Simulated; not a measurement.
The relaxed structure here is a generated cell of AlNi3: the first start was made by placing the elements on the sites of a structure type, and the end was not matched to a known phase here, so it may be hypothetical. Known forms of AlNi3 include space group No. 221.

A relaxed cell of AlNi3 (P6/mmm (No. 191)), relaxed on a k-mesh at least as fine as the one used below. Method: PBE (plane waves to 420 eV, PAW, scalar-relativistic). Γ-centred k-mesh 9×5×7 on the run's cell (coarser than for final values), Fermi–Dirac smearing 0.05 eV.

```
AlNi3
1.0
    4.12275     0.00000     0.00000
   -4.12275     7.14081     0.00000
    0.00000     0.00000     4.44874
Ni Al
6 2
Cartesian
  0.00000   0.00000   2.22437
 -2.06138   3.57041   2.22437
  0.00000   2.38027   0.00000
 -2.06138   5.95068   0.00000
  2.06138   1.19014   0.00000
  0.00000   4.76054   0.00000
  0.00000   0.00000   0.00000
 -2.06138   3.57041   0.00000
```

The atoms are displaced by (Å):

| atom | ux | uy | uz |
|---|---|---|---|
| Ni1 | 0.011 | 0.000 | 0.030 |
| Ni2 | -0.157 | 0.104 | -0.067 |
| Ni3 | -0.090 | 0.078 | 0.017 |
| Ni4 | -0.071 | -0.006 | 0.109 |
| Ni5 | -0.105 | -0.082 | -0.058 |
| Ni6 | -0.037 | -0.013 | -0.088 |
| Al7 | 0.060 | 0.039 | 0.059 |
| Al8 | 0.081 | -0.115 | 0.107 |

Q: What forces (eV/Å) and pressure result?

A: 
| atom | Fx | Fy | Fz |
|---|---|---|---|
| Ni1 | 0.03 | -0.11 | 0.47 |
| Ni2 | -0.54 | 0.54 | 2.25 |
| Ni3 | 1.62 | -1.39 | 0.08 |
| Ni4 | 0.85 | -0.84 | 0.41 |
| Ni5 | 1.34 | 0.81 | -0.44 |
| Ni6 | 0.43 | 0.57 | -0.34 |
| Al7 | -2.01 | -0.40 | -0.32 |
| Al8 | -1.73 | 0.82 | -2.12 |

Pressure +1.5 GPa.

Q: Estimate the energy cost of the displacement in the harmonic approximation and compare with the calculation.

A: For a harmonic well ΔE = −½ Σ F·u = 0.524 eV a cell, or 65 meV/atom. The calculated energy relative to the undisplaced cell is +0.06 eV/atom, so the harmonic estimate holds well.

The undisplaced cell is probably no minimum: from this displacement the run went on to Pmma (No. 51), 1.03 eV/atom below it.

No spin polarisation in the result: the starting moments vanished. A magnetic state may lie lower.
